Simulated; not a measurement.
The start is a randomly generated symmetric cell of CoAs (space group No. 191). Cell shape, volume and atoms are optimised at zero target pressure with PBEsol (plane waves to 420 eV, PAW, scalar-relativistic). The first steps use a coarse 8×8×4 k-mesh.

The start:
```
CELL_PARAMETERS angstrom
      3.30915     0.00000     0.00000
     -1.65458     2.86581     0.00000
      0.00000     0.00000     6.91086
ATOMIC_POSITIONS crystal
  As 0.33333 0.66667 0.00000
  As 0.66667 0.33333 0.00000
  Co 0.33333 0.66667 0.50000
  Co 0.66667 0.33333 0.50000
```
Spin-polarised start, with parallel moments on Co.

**Question.** How large is the pressure on the unrelaxed cell, and of which sign?

**Answer.** +74 GPa (positive: the cell is compressed).

**Question.** By how much does the energy per atom fall from start to end?

**Answer.** 2.93 to 2.95 eV/atom (the two k-meshes of the run give this range).

**Question.** Is the relaxed structure metallic? Give its gap.

**Answer.** Zero (metallic).

**Question.** Write out the relaxed structure.

**Answer.** 
Space group P6/mmm (No. 191); a = 4.486 Å, b = 4.486 Å, c = 4.380 Å, α = 90.00°, β = 90.00°, γ = 120.00°

```tsv
atom	site	symmetry	x	y	z
As	2c	-6m2	0.3333	0.6667	0.0000
Co	2d	-6m2	0.3333	0.6667	0.5000
```

The space group stays P6/mmm (No. 191) (the run could not lower it), with 4 atoms in the primitive magnetic cell. Final values are on a 12×12×11 k-mesh of the relaxed cell. Spin state reached: ferromagnetic (net 0.47 μB/atom), from parallel starting moments; other spin orders were not run from this start.

The run could not lose the symmetry of its start, so the end can be a saddle point.

All atoms sit on sites fixed by symmetry, so only the cell could relax.

The relaxed structure here is a generated cell of CoAs: the first start was made by a random draw of sites in a space group, and the end was not matched to a known phase here, so it may be hypothetical.
